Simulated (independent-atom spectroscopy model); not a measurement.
Calculated for a thin film: kinematic factor at the mean atomic weight, Rutherford cross section in the laboratory frame with L'Ecuyer screening, area = atoms × cross section. Energy loss, isotope splitting and nuclear resonances are left out, resolution is ideal, and atoms about as light as the ion give no peak. Conditions: 2.3 MeV ⁴He ions, scattering angle 170°.

Task: Which composition gives this spectrum?

```tsv
energy (keV)	relative intensity
1756	9.3
1848	39.2
2003	7.7
2089	100.0
```

In this model the signal per atom, relative to the largest, is 0.162 for the peak at 1756, 0.229 for the peak at 1848, 0.536 for the peak at 2003, 1.00 for the peak at 2089.

A. Ho₁₄In₂Co₂Ge₁₁
B. Ho₁₄In₂Co₅Ge₁₀
C. Ho₁₄In₃Co₂Ge₁₂
D. Ho₇InCo₄Ge₁₂

Result: D. Assignments: 1756 Co, 1848 Ge, 2003 In, 2089 Ho. Intensity over signal per atom gives Co 9.3/0.162 ≈ 57, Ge 39.2/0.229 ≈ 170, In 7.7/0.536 ≈ 14, Ho 100.0/1.00 ≈ 100, in the ratio 4 : 12 : 1 : 7.
